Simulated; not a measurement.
Values for one crystal, relaxed and computed with r²SCAN (plane waves, PAW); other levels are named.

```yaml
volume_per_atom: 11.85 Å³
electronic_character: metallic (no gap)
Formation energy from the elements (no fitted shifts): -0.075 eV/atom
Density of states at the Fermi level: 0.66 states/eV per atom (mean over ±0.08 eV)
```

### Question
Which of these materials gives this?
A) Al2Au, fluorite or antifluorite type
B) TaCo3, Cu3Au type
C) ScPd3, Cu3Au type
D) ZnAg, CsCl type

### Answer
B, TaCo3, Cu3Au type

Space group Pm-3m (Cu3Au type). The first step of the workflow began from a Materials Project structure, measured or hypothetical; the Crystallography Open Database files this formula in space group No. 221, but the cells were not matched. Whether it is the stable phase at ambient conditions was not checked. The r²SCAN relaxation kept the symmetry of its start, as lowered by the spin order; whether a distortion lowers the energy is not shown. Magnetic state: ferrimagnetic, chosen from 5 collinear starts compared on coarse meshes (ties went to the first, and starts can fall back to one state), not a proven ground state. Other orbital occupations within this spin state were not tried. The references are the lowest solids computed at this level, not always the standard phases. Spin–orbit coupling is left out wherever it is not named.

Potentials: the later of the program's two PAW sets.
